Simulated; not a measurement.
Question: VSi$_{2}$ in space group P6_422 (No. 181; V on 3c, Si on 6i) is relaxed with plane-wave PAW PBEsol. What lattice parameters of the conventional cell result?

Answer: a = 4.522 Å, c = 6.322 Å.

Question: Give the free coordinates with the occupied sites.

Answer: In one choice of origin and axes:

```tsv
atom	site	symmetry	x	y	z
V	3c	222	0.5000	0.0000	0.0000
Si	6i	..2	0.1631	0.3262	0.0000
```

Question: Is it a metal or does it have a gap at this level?

Answer: No gap at this level.

The first step of the workflow began from a Materials Project structure, measured or hypothetical; the Crystallography Open Database files this formula in space group No. 181, but the cells were not matched. Its standing as an ambient phase is unchecked. Symmetry was held in the PBEsol relaxation; whether a distortion lowers the energy is not shown. The workflow began spin-polarised and lost its moments.

Potentials: the later of the program's two PAW sets.
